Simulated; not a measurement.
Phonons of a relaxed structure of Pt by density-functional perturbation theory (low response-accuracy setting, no LO–TO term) at Γ and zone-boundary points with q components 0 or ½ of the primitive reciprocal vectors. Level of theory: PBEsol (plane waves to 420 eV, PAW, scalar-relativistic). Γ-centred k-mesh 16×16×16, Fermi–Dirac smearing 0.05 eV. The values are rounded to 5 cm⁻¹; in metals and narrow-gap cells they move by 10 % and more with mesh and smearing.

```
CELL_PARAMETERS angstrom
      0.00000     1.95913     1.95913
      1.95913     0.00000     1.95913
      1.95913     1.95913     0.00000
ATOMIC_POSITIONS crystal
  Pt 0.00000 0.00000 0.00000
```

Space group Fm-3m (No. 225), fcc (Cu type).

```tsv
q	wavenumbers (cm⁻¹; i marks imaginary)
Γ	0 (×3)
L (½, 0, 0)	95 (×2), 200
X (½, ½, 0)	135 (×2), 195
```

Question: What do these wavenumbers say about the structure?

Answer: No instability shows at these points (nothing beyond 15i cm⁻¹, the threshold used here). Other wavevectors were not sampled, so this does not prove stability.

No spin polarisation in the result.
